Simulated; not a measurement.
**La4MgNiO8, one structure, two calculations**

Cell: a Materials Project structure (computed, not necessarily an observed phase).

Space group Cmmm (No. 65); a = 5.5406, b = 12.5311, c = 5.5363 Å.

| site | Wyckoff | site symmetry | x | y | z |
| --- | --- | --- | --- | --- | --- |
| La1 | 4i | m2m | 0.5000 | 0.6367 | 0.0000 |
| La3 | 4j | m2m | 0.5000 | 0.8633 | 0.5000 |
| Mg | 2b | mmm | 0.5000 | 0.0000 | 0.0000 |
| Ni | 2d | mmm | 0.0000 | 0.0000 | 0.5000 |
| O7 | 4i | m2m | 0.5000 | 0.8213 | 0.0000 |
| O9 | 8o | .m. | 0.2514 | 0.0000 | 0.2490 |
| O11 | 4j | m2m | 0.5000 | 0.3211 | 0.5000 |

One atom of each set is listed; the run and its k-mesh use a cell of 14 atoms with edges of 6.85, 6.85, 5.54 Å.

First run. Method: Kohn–Sham DFT, PBE, plane waves and PAW, scalar-relativistic, collinear spin, 420 eV cutoff, Γ-centred 4×4×4 k-points, Fermi–Dirac smearing 0.02 eV. Start moments as typed (μB): 2 on each Ni, none on the rest.

| site | V_zz (10²¹ V/m²) | η | m (μB) |
| --- | --- | --- | --- |
| La1 | -17.09 | 0.02 | 0.00 |
| La3 | -15.91 | 0.01 | 0.00 |
| Mg | 2.94 | 0.00 | 0.01 |
| Ni | 9.97 | 0.01 | 1.50 |
| O7 | -2.82 | 0.01 | 0.00 |
| O9 | 1.13 | 0.56 | 0.07 |
| O11 | -0.13 | 0.02 | 0.08 |

Second run. The same atoms and settings, except that the functional is r2SCAN and the cutoff is 500 eV.

(1) Given the first result, estimate the second.

Answers

(1) 

| site | V_zz | η | change of V_zz | m (μB) |
| --- | --- | --- | --- | --- |
| La1 | -17.47 | 0.01 | -0.38 | 0.00 |
| La3 | -16.74 | 0.00 | -0.83 | 0.00 |
| Mg | 3.21 | 0.00 | +0.27 | 0.01 |
| Ni | 10.94 | 0.00 | +0.97 | 1.60 |
| O7 | -2.94 | 0.01 | -0.12 | 0.00 |
| O9 | -0.73 | 0.58 | – | 0.06 |
| O11 | -0.81 | 0.01 | -0.68 | 0.06 |

The largest change of V_zz along a kept axis is on Ni, from 9.97 to 10.94. In per cent, |V_zz| changes by +2 to +5 on La, +9 on Mg, +10 on Ni, +4 on O (all sites that start above 0.5, bar those whose gradient vanishes or changes sign or whose main axis turns by over 40°). On O9 the largest principal value lies along another axis in the second run, so the two V_zz can't be compared directly.

Without spin–orbit coupling (the program notes it for La) the gradients can shift by some per cent, and by up to a factor of two, as the program warns. With these PAW files V_zz is typically within 2 to 3 % of all-electron values, but misses above 10 % occur on Ni. All moments are parallel here, as the start or the cell imposes; many such compounds order antiparallel, where fields and spin densities carried over to other atoms largely cancel. The magnetic order is the one that the run reached from its start moments, not necessarily the measured one.
For the first run: With a gap of 0.4 eV on this mesh, small gradients can still move by 0.1 × 10²¹ V/m² or more as the k-mesh gets denser.
For the second run: The program didn't check the stability of this electronic state in full, so a lower one may lie near.

Cost: of two timed runs behind this (inputs of 14 atoms), the shorter took 5 min of wall time and the longer 7.1 min, on one thread of Arm Neoverse N1. Launch command: `dft run input.yaml --threads 1 --pin off --max-ram 3072MiB --backend cpu --events-out ev --progress --plain --runs-dir out`. The hosts were shared, and the program was a development build.
